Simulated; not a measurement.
The relaxed structure here is a generated cell of WS2: the first start was made by placing the elements on the sites of a structure type, and the end was not matched to a known phase here, so it may be hypothetical. Known forms of WS2 include space group No. 194.

A relaxed structure of WS$_{2}$. Space group Fm-3m (No. 225), fluorite type. Calculation: PBE (plane waves to 420 eV, PAW, scalar-relativistic).

Space group Fm-3m (No. 225); a = b = c = 5.9383 Å, α = β = γ = 90.00°

| atom | site | symmetry | x | y | z |
|---|---|---|---|---|---|
| S | 8c | -43m | 0.2500 | 0.2500 | 0.2500 |
| W | 4a | m-3m | 0.0000 | 0.0000 | 0.0000 |
(The calculation used a cell of 3 atoms; values per cell refer to that cell.)

```json
{
 "volume_per_atom": "17.45 Å³",
 "density": "7.87 g/cm³",
 "band_gap": "zero (metallic)",
 "Density of states at the Fermi level": "about 0.43 states/eV/atom (0.05 eV Fermi–Dirac broadening, 14×14×14 k-mesh)",
 "magnetic_moment": "net 0.62 μB/atom, ferromagnetic",
 "shortest_distances": "S–W 2.57 Å; S–S 2.97 Å",
 "k-mesh": "14×14×14"
}
```

Spin state reached: ferromagnetic (net 0.62 μB/atom); other spin orders were not run from this start.

The run could not lose the symmetry of its start: the end is stationary, and may be a saddle point rather than a minimum.

All atoms sit on sites fixed by symmetry, so only the cell could relax.
